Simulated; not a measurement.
## A failed SCF run of NiS

We look at NiS: the coordinates of a database entry, unrelaxed (space group R3m), with 6 atoms per cell. Forces or pressure are large there, so the entry is far from the computed equilibrium and may be faulty or of a sample under other conditions, or the chosen U doesn't suit it. Source: COD entry 8104265; it may be a high-temperature, high-pressure or metastable form.

Level of theory: DFT, PBE+U, PAW, plane waves, scalar-relativistic.

```yaml
crystal:
  lattice:
    - [4.73800071, 2.73548598, 1.04933]
    - [-4.73800071, 2.73548598, 1.04933]
    - [0.0, -5.47097197, 1.04933]
  atoms:
    - { symbol: S, position: [0.714, 0.36, 0.714] }
    - { symbol: S, position: [0.714, 0.714, 0.36] }
    - { symbol: S, position: [0.36, 0.714, 0.714] }
    - { symbol: Ni, position: [0.0, 0.264, 0.0], spin: 2.0 }
    - { symbol: Ni, position: [0.0, 0.0, 0.264], spin: 2.0 }
    - { symbol: Ni, position: [0.264, 0.0, 0.0], spin: 2.0 }
magnetization:
  spin_polarized: true
hamiltonian:
  xc: pbe
  pseudopotentials: { kind: paw }
  hubbard: { sites: [{ species: Ni, l: d, u_eff: 3.7 }] }
basis:
  ecutwfc: 420
kpoints:
  mp_grid: { grid: [6, 6, 6] }
scf:
  occupations: { method: fermi_dirac, width: 0.05 }
  lower_state_search: "off"
  max_iter: 8
output:
  forces: true
  stress: true
```

The starting density is a sum of atomic densities.

A static U favours moments and orbital order; the result depends on U and need not be the measured state. Only one magnetic start was run, with no search, so the state need not be the lowest.

Launched as:
```sh
dft run input.yaml --threads 2 --pin off --max-ram 5120MiB --backend cpu --events-out ev --progress --plain --runs-dir out
```

Wall time and machine: 12 s on 2 threads of Arm Neoverse V2 (shared host), peak memory 0.47 GiB.

```tsv
iteration	Harris–Foulkes energy + 20221 (eV)	largest residual (eV)	M (μB)	absolute moment (μB)
1	0.2894	1.59e+01	1.84	2.06
2	0.7997	5.40e+00	2.93	3.17
3	0.1357	4.77e+00	2.21	2.49
4	-0.7043	1.13e+00	1.93	2.21
5	-0.9851	4.43e-01	1.26	1.48
6	-0.9839	8.70e-03	1.03	1.23
7	-1.0016	4.40e-02	0.88	1.07
8	-1.0047	8.40e-03	0.76	0.93
```

The run ends with: did not converge after 8 iterations: magnetization_residual = 8.40e-3 (threshold 1.00e-7), under the density mixer `msr1`, which `scf.mixing.algorithm: auto` chose by the deck's other keys (type `scf.mixing.algorithm: msr1` to keep it) [...]

**Question.** Diagnose the failure and say what to change.

**Answer.** The run is cut off after 8 iterations, too early to settle (residual 1.6e+01 eV at the start, 8.4e-03 eV at the end). The setting at fault is “iteration limit 8”: with the default settings (MSR1 mixing, preconditioner Kerker) the same cell converges in 23 iterations, non-magnetic, no gap on the k-mesh. The iteration limit is simply too low. Changes that cure it: iteration limit raised to 200 (23 iterations).
